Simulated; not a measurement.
CaS:
```cif
data_CaS
_chemical_formula_sum 'Ca1 S1'
_space_group_name_H-M_alt 'P 1'
_space_group_IT_number 1
_cell_length_a 3.98318
_cell_length_b 3.98318
_cell_length_c 3.98318
_cell_angle_alpha 60.000
_cell_angle_beta 60.000
_cell_angle_gamma 60.000
loop_
_space_group_symop_operation_xyz
  'x, y, z'
loop_
_atom_site_label
_atom_site_type_symbol
_atom_site_fract_x
_atom_site_fract_y
_atom_site_fract_z
_atom_site_occupancy
Ca1 Ca 0.00000 0.00000 0.00000 1
S1 S 0.50000 0.50000 0.50000 1
```

This is the PBEsol-relaxed structure.

All from PBEsol in a plane-wave PAW code, unless another level is named. Estimate the electronic dielectric constant ε∞ (DFPT).

5.21.

Predict the Born charges (a third of the trace).

Ca +2.35, S -2.35 e.

Space group Fm-3m (rock salt). Symmetry was held in the PBEsol relaxation.

Potentials: the later of the program's two PAW sets.
